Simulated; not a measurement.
# A decomposition energy, worked out: Zn2CrSb2

Method: DFT PBE, scalar-relativistic, plane waves, PAW. Settings: cutoff 420 eV, Γ-centred meshes spaced at most about 0.3 Å⁻¹, and about 0.25 Å⁻¹ or finer for metals (2π included), Gaussian smearing. Spin is collinear in cells that carry moments; the others ran without spin or lost their moments.

Formation energies are uncorrected and refer to the elements' standard structures at the same level.

Temperature and zero-point effects are left out. These runs have no spin–orbit coupling, which can matter for Sb. Another magnetic order may lie lower.

A trial structure of Zn2CrSb2 (reached from: YP2Ru2 type (I4/mmm); relaxed: space group I4/mmm (No. 139), a = 3.520 Å, c = 17.794 Å) has a formation energy of 0.278 eV/atom. It holds Sb–Sb pairs (shortest 3.03 Å). At its composition the lowest mixture among the elements and 6 reference phases computed alike (known compounds that weren't computed, and may change it: Zn13Sb10) consists of these:

```csv
phase,source,ΔE_f (eV/atom)
Cr (solid),element,0.000
ZnSb (Pbca),COD,-0.030
```

**Question.** Write the balanced decomposition and find its energy per atom, per formula unit and per mole of formula units.

**Answer.** Balancing Zn, Cr and Sb gives Zn2CrSb2 → Cr + 2 ZnSb. The left side holds 5 atoms, and the products take 1/5 (Cr) and 4/5 (ZnSb) of them. The mixture therefore lies at 1/5 × (0.000) + 4/5 × (-0.030) = -0.024 eV/atom. The reaction energy is -0.024 − (0.278) = -0.302 eV/atom. Times 5 atoms that is -1.510 eV per Zn2CrSb2, and times 96.485 it is -146 kJ per mole of Zn2CrSb2. Decomposition is downhill, so the trial structure is unstable against this mixture.
